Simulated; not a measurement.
AgPbF6:
```xyz
8
Lattice="2.3707 -1.1686 5.1485 2.7024 -4.5852 0.0000 5.1946 0.0000 0.0000" Properties=species:S:1:pos:R:3 pbc="T T T"
Ag     0.0000     0.0000     0.0000
Pb     5.1338    -2.8769     2.5743
F      5.9622    -1.3645     3.8042
F      4.3054    -4.3893     1.3443
F      4.3043    -1.4070     1.2942
F      5.9633    -4.3468     3.8543
F      3.4836    -2.8352     3.7455
F      6.7840    -2.9186     1.4030
```
The run is spin-polarised; directions of the spins, atom by atom: ↓ 0 0 0 0 0 0 0.

Relaxed with r²SCAN.

Question: Which orbitals make up the states near the band edges in r²SCAN (plane waves, PAW)?

Answer: Top 1 eV of the valence band: Ag 4d 54 %, F 2p 42 %. Bottom 1 eV of the conduction band: Ag 4d 60 %, F 2p 35 %. Projections are on Löwdin-orthogonalised atomic valence shells; empty p or d shells of many metals are not among them.

Question: Tabulate the density of states.

Answer: States/eV per cell of 8 atoms, in 0.25 eV bins, energy from the valence-band maximum.

```csv
E (eV),total,F 2p,Ag 4d,Pb 6s
-7.86,0.21,0.11,0.02,0.07
-7.61,4.87,2.66,0.19,1.75
-7.36,2.92,1.60,0.05,1.09
-7.11,0.00,0.00,0.00,0.00
-6.86,0.00,0.00,0.00,0.00
-6.61,0.00,0.00,0.00,0.00
-6.36,0.00,0.00,0.00,0.00
-6.11,0.01,0.00,0.00,0.00
-5.86,1.59,0.91,0.58,0.01
-5.61,1.61,0.93,0.57,0.01
-5.36,1.75,1.22,0.35,0.01
-5.11,4.45,3.25,0.76,0.02
-4.86,3.95,2.99,0.56,0.02
-4.61,5.08,3.99,0.60,0.01
-4.36,7.45,5.86,0.92,0.01
-4.11,6.70,4.87,1.46,0.01
-3.86,7.34,5.06,2.02,0.01
-3.61,9.09,6.42,2.41,0.01
-3.36,8.74,6.60,1.86,0.01
-3.11,9.44,7.85,1.21,0.02
-2.86,11.82,10.40,1.00,0.03
-2.61,14.09,12.65,1.07,0.03
-2.36,18.28,17.14,0.82,0.02
-2.11,15.86,15.02,0.58,0.02
-1.86,8.77,8.21,0.43,0.01
-1.61,7.83,3.58,4.12,0.02
-1.36,11.27,5.01,6.09,0.02
-1.11,4.88,2.02,2.81,0.00
-0.86,0.15,0.06,0.08,0.00
-0.61,3.78,1.59,2.04,0.03
-0.36,5.57,2.44,2.91,0.03
-0.11,2.51,0.96,1.44,0.01
0.14,0.00,0.00,0.00,0.00
0.39,0.00,0.00,0.00,0.00
0.64,0.00,0.00,0.00,0.00
0.89,1.58,0.55,0.91,0.06
1.14,2.10,0.72,1.28,0.02
1.39,0.31,0.11,0.19,0.00
1.64,0.00,0.00,0.00,0.00
1.89,0.01,0.00,0.00,0.00
2.14,0.24,0.08,0.00,0.10
2.39,0.52,0.19,0.00,0.22
2.64,0.93,0.37,0.01,0.42
2.89,1.92,0.81,0.03,0.92
3.14,2.85,1.25,0.08,1.37
3.39,1.32,0.59,0.07,0.61
3.64,0.23,0.10,0.02,0.10
3.89,0.00,0.00,0.00,0.00
4.14,0.00,0.00,0.00,0.00
4.39,0.00,0.00,0.00,0.00
4.64,0.00,0.00,0.00,0.00
4.89,0.00,0.00,0.00,0.00
5.14,0.00,0.00,0.00,0.00
5.39,0.00,0.00,0.00,0.00
5.64,0.00,0.00,0.00,0.00
```

Space group P-1. The workflow started from a Materials Project entry (that database holds measured and hypothetical structures alike); the Crystallography Open Database copy checked does not list it. Entries of such low symmetry are often ordered models of mixed-site phases. Whether it is the stable phase at ambient conditions was not checked. The r²SCAN relaxation kept the symmetry of its start; its stability against distortions is not shown here. Magnetic state: ferromagnetic, chosen from 3 collinear starts compared on coarse meshes (ties went to the first, and starts can fall back to one state), not a proven ground state. Other orbital occupations within this spin state were not tried. No Hubbard U is applied. Scalar-relativistic: spin–orbit coupling is off unless named, which matters more the heavier the elements.

Potentials: the later of the program's two PAW sets.
